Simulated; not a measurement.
# RaPtSb (space group P-6m2, from a cell of BaSbPt)

Method: PBE, scalar-relativistic; no spin polarisation; PAW, 600 eV, Γ-centred 8×8×8 mesh, 0.05 eV Gaussian smearing. The datasets are the program's generated set soft_2.

Space group P-6m2 (No. 187). a = 4.624 Å, b = 4.624 Å, c = 5.152 Å, α = 90.00°, β = 90.00°, γ = 120.00°
```json
{"atom": "Ra", "site": "1a", "symmetry": "-6m2", "x": "0.0000", "y": "0.0000", "z": "0.0000"}
{"atom": "Pt", "site": "1d", "symmetry": "-6m2", "x": "0.3333", "y": "0.6667", "z": "0.5000"}
{"atom": "Sb", "site": "1f", "symmetry": "-6m2", "x": "0.6667", "y": "0.3333", "z": "0.5000"}
```

The structure was built from a prototype; whether the compound forms in it isn't claimed.

Question: Which orbitals carry the states at the Fermi level, and how many states are there?

Answer: Within 0.1 eV of it: Sb 5p 62 %, Pt 5d 33 % (shares among the projected shells). The Fermi level sits on a steep edge: the density of states is 3.6, 2.1 and 1.4 states/eV per cell at −0.1, 0 and +0.1 eV.

Density of states (tetrahedra, averaged over 0.5 eV; states/eV per cell of 3 atoms; energy in eV from the Fermi level; projections on Löwdin-orthogonalised atomic orbitals, summed over sites):

| E | total | Pt 5d | Sb 5p | Pt 6s | Ra 7s | Sb 5s |
| --- | --- | --- | --- | --- | --- | --- |
| -4.60 | 2.1 | 0.4 | 1.0 | 0.5 | 0.1 | 0.0 |
| -4.10 | 2.2 | 1.0 | 0.8 | 0.2 | 0.0 | 0.0 |
| -3.60 | 1.4 | 1.0 | 0.4 | 0.0 | 0.0 | 0.0 |
| -3.10 | 5.4 | 3.5 | 1.6 | 0.0 | 0.2 | 0.0 |
| -2.60 | 2.3 | 1.8 | 0.3 | 0.0 | 0.1 | 0.0 |
| -2.10 | 8.8 | 7.7 | 0.2 | 0.5 | 0.1 | 0.1 |
| -1.60 | 1.5 | 0.9 | 0.3 | 0.1 | 0.1 | 0.1 |
| -1.10 | 1.7 | 0.6 | 0.7 | 0.1 | 0.1 | 0.1 |
| -0.60 | 2.3 | 0.8 | 1.1 | 0.1 | 0.1 | 0.1 |
| -0.10 | 2.8 | 0.8 | 1.5 | 0.0 | 0.0 | 0.0 |
| 0.40 | 0.8 | 0.2 | 0.4 | 0.0 | 0.0 | 0.0 |
| 0.90 | 0.8 | 0.1 | 0.3 | 0.0 | 0.1 | 0.0 |
| 1.40 | 1.9 | 0.1 | 0.2 | 0.0 | 0.3 | 0.0 |
| 1.90 | 1.7 | 0.1 | 0.2 | 0.1 | 0.2 | 0.0 |
| 2.40 | 0.5 | 0.0 | 0.1 | 0.0 | 0.1 | 0.0 |
| 2.90 | 2.2 | 0.1 | 0.3 | 0.2 | 0.2 | 0.1 |
| 3.40 | 2.2 | 0.1 | 0.3 | 0.3 | 0.1 | 0.1 |
| 3.90 | 2.6 | 0.1 | 0.3 | 0.2 | 0.2 | 0.1 |

With 53 valence electrons in the calculation's cell and no magnetic order, the bands, two electrons each, can't all be full or empty: band theory demands a metal. (Only strong correlation, outside this picture, could make a Mott insulator of it.)

Scalar-relativistic only: spin–orbit splittings of the heavy atoms' levels are missing. Spin polarisation wasn't tried.

Timing: a run of the PBE single point behind this (3 atoms in its input) took 45 s of wall time on 2 threads (processor not recorded). Command: `dft run input.yaml --threads 2 --pin off --max-ram 3072MiB --backend cpu --events-out ev --progress --plain --runs-dir out`. The program was a development build.
